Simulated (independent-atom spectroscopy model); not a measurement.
X-ray reflectivity of WS₂ / InP / TiSi₂ / MgO

Model calculation of the specular X-ray reflectivity by Parratt recursion with Névot-Croce roughness and Henke factors; no beam divergence or background; θ is the grazing angle of incidence, not 2θ. Photon energy 8047.8 eV; layers from the top.

```
layer  density (g/cm³)  thickness (nm)  roughness of its top (nm)
  WS₂             6.62            30.2                       0.66
  InP             4.13            27.5                       0.94
TiSi₂                4            18.2                       0.84
  MgO             3.58       substrate                       0.46
```

```csv
θ (°),log₁₀ R
0.06,-0.01
0.07,-0.01
0.08,-0.01
0.09,-0.02
0.1,-0.02
0.11,-0.02
0.12,-0.02
0.13,-0.03
0.14,-0.03
0.15,-0.03
0.16,-0.03
0.17,-0.03
0.18,-0.04
0.19,-0.04
0.2,-0.04
0.21,-0.05
0.22,-0.05
0.23,-0.06
0.24,-0.06
0.25,-0.07
0.26,-0.07
0.27,-0.08
0.28,-0.09
0.29,-0.10
0.3,-0.11
0.31,-0.14
0.32,-0.17
0.33,-0.22
0.34,-0.31
0.35,-0.48
0.36,-0.74
0.37,-0.92
0.38,-0.92
0.39,-0.89
0.4,-0.91
0.41,-1.01
0.42,-1.18
0.43,-1.37
0.44,-1.53
0.45,-1.64
0.46,-1.65
0.47,-1.56
0.48,-1.47
0.49,-1.45
0.5,-1.52
0.51,-1.64
0.52,-1.77
0.53,-1.89
0.54,-2.02
0.55,-2.16
0.56,-2.23
0.57,-2.17
0.58,-2.07
0.59,-2.02
0.6,-2.01
0.61,-2.02
0.62,-2.05
0.63,-2.11
0.64,-2.24
0.65,-2.42
```

The reflectivity stays below one half from 0.34° on. Away from its ends the grid shows 3 minima deeper than 0.02 in log₁₀ R, and log₁₀ R is -2.4 at 0.65°.
